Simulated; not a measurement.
## Ca2TiO4 in 7 trial structures

Ca2TiO4 was placed in 7 structures, taken from a database of computed structures, borrowed from other compounds or built from prototypes, and relaxed with PBEsol and then r2SCAN+rVV10 in a plane-wave code, symmetry kept. Energies are static, from a final single point; gaps are the least over its mesh and special points. Computed values for non-magnetic cells; some structures come from databases, others from prototypes and may be hypothetical.

```
                         start  ends in  volume (Å³/atom)  energy, r2SCAN+rVV10 (meV/atom)  gap, r2SCAN+rVV10 (eV)    shaken (PBEsol)
         Ti2NiS4 type (No. 12)     C2/m             11.73                              101                    2.10       falls 10 meV
        Cu2HgI4 type (No. 111)    P-42m             17.01                              211                    4.20       falls 53 meV
         Al2ZnS4 type (No. 82)      I-4             18.06                              241                    4.27  returns (7 atoms)
        K2PdCl4 type (No. 123)   P4/mmm             14.04                              622                   metal      falls 529 meV
database cell I4/mmm (7 atoms)   I4/mmm             12.28                                0                    2.36  returns (7 atoms)
        Cu2HgI4 type (No. 121)    I-42m             17.73                              167                    4.55  returns (7 atoms)
         Al2ZnSe4 type (No. 6)     Pmm2             13.91                              264                    2.51      falls 166 meV
```
Energies count from the lowest cell; the last column tells what a randomly displaced small cell does when relaxed without symmetry, which tests only the distortions that fit it.

Of the symmetric cells the lowest is the one started from database cell I4/mmm (7 atoms), which ends in I4/mmm (No. 139), 101 meV an atom below the next (Ti2NiS4 type (No. 12)). Other structures, not tried here, could lie lower.

The falls are PBEsol's, in meV an atom on the shaken cell's own mesh; a cell that falls isn't a minimum, and its place in the table may change once it distorts.

The cells in order of energy (the first three):
- database cell I4/mmm (7 atoms): I4/mmm, 12.28 Å³ an atom. Around Ca lie 9 O at 2.23–2.70 Å; around Ti lie 6 O at 1.90–1.97 Å; around O lie 2 Ti at 1.90 Å and 4 Ca at 2.57 Å; around O lie 1 Ti at 1.97 Å and 5 Ca at 2.23–2.70 Å.
- Ti2NiS4 type (No. 12): C2/m, 11.73 Å³ an atom. Ca has 7 O at 2.35–2.56 Å; Ti has 6 O at 1.90–2.03 Å and 2 Ti at 3.04 Å; O has 1 Ti at 1.90 Å and 4 Ca at 2.35–2.56 Å; O has 2 Ti at 2.03 Å and 3 Ca at 2.37–2.38 Å.
- Cu2HgI4 type (No. 121): I-42m, 17.73 Å³ an atom. Ca is surrounded by 4 O at 2.25 Å; Ti is surrounded by 4 O at 1.81 Å; O is surrounded by 1 Ti at 1.81 Å and 2 Ca at 2.25 Å.

The lowest symmetric cell:
```yaml
crystal:
  lattice:
    - [-1.90321, 1.90321, 5.93179]
    - [1.90321, -1.90321, 5.93179]
    - [1.90321, 1.90321, -5.93179]
  atoms:
    - { symbol: Ca, position: [0.35387, 0.35387, 0.00000] }
    - { symbol: Ca, position: [0.64613, 0.64613, 0.00000] }
    - { symbol: Ti, position: [0.00000, 0.00000, 0.00000] }
    - { symbol: O, position: [0.00000, 0.50000, 0.50000] }
    - { symbol: O, position: [0.50000, 0.00000, 0.50000] }
    - { symbol: O, position: [0.16585, 0.16585, 0.00000] }
    - { symbol: O, position: [0.83415, 0.83415, 0.00000] }
```

Wall times with 7 atoms in the input: r2SCAN+rVV10 single point (7 runs), 19 to 46 s each; r2SCAN+rVV10 relaxation (7 runs), 43 to 86 s each; PBEsol relaxation (14 runs), 21 s to 3.9 min each. They ran on 4 threads of various Arm Neoverse processors. Launch command: `dft run input.yaml --threads 4 --pin off --max-ram 4608MiB --backend cpu --events-out ev --progress --plain --runs-dir out`. Each time covers all that its run computed. The hosts were shared, and the program was a development build.
